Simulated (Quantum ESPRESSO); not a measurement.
Electric field gradients in SrCa(HI)$_{2}$ (changed cell)

```
CELL_PARAMETERS angstrom
      4.14232     0.00000     0.00000
      0.00000     4.14232     0.00000
      0.00000     0.00000     9.88800
ATOMIC_POSITIONS crystal
  Sr 0.00000 0.50000 0.12987
  Ca 0.50000 0.00000 0.87152
  H  0.50000 0.50000 0.99301
  H  0.00000 0.00000 0.99301
  I  0.00000 0.50000 0.71459
  I  0.50000 0.00000 0.29800
```
The cell was made here from a computed Materials Project entry: one of 2 Ca replaced by Sr, cell and atoms relaxed (PBE without dispersion, pw.x of a modified build of Quantum ESPRESSO, symmetry kept). The parent is CaHI in P4/nmm; whether this form has been observed was not checked. The swapped cell is a model, not a known phase. Stability against distortions was not tested. The layers lie 4.1 Å apart; this gap hangs on dispersion, and neither it nor the stacking was checked against the measured crystal.

Convention: |Vzz| is the largest principal value, η_Q = (Vxx − Vyy)/Vzz, |C_Q| = |eQVzz/h|. Cores are frozen. Sr, Ca, I had no test against all-electron runs. Spin–orbit coupling is left out, a limit on I.

Quadrupole moments taken as inputs (sizes, barn, from the tables of PySCF and pymatgen): ⁸⁷Sr 0.305, ⁴³Ca 0.0408, ²H 0.00286, ¹²⁷I 0.696.

What do the calculations give at each independent site (field gradients by a PBE PAW density (pw.x of Quantum ESPRESSO, JTH datasets) with the all-electron reconstruction of Petrilli and co-workers, 30 Ha, k-mesh 6×6×3 through Γ)?


```tsv
site	site symmetry	Vzz (10²¹ V/m²)	η_Q	∣C_Q∣ (MHz)
Sr (atom 1)	4mm	2.49	0.00	18.4 (⁸⁷Sr)
Ca (atom 2)	4mm	1.56	0.00	1.54 (⁴³Ca)
H (atoms 3, 4)	2mm	under 0.2	–	under 0.013 (²H)
I1 (atom 5)	4mm	-4.65	0.00	78.3 (¹²⁷I)
I2 (atom 6)	4mm	0.53	0.00	8.90 (¹²⁷I)
```
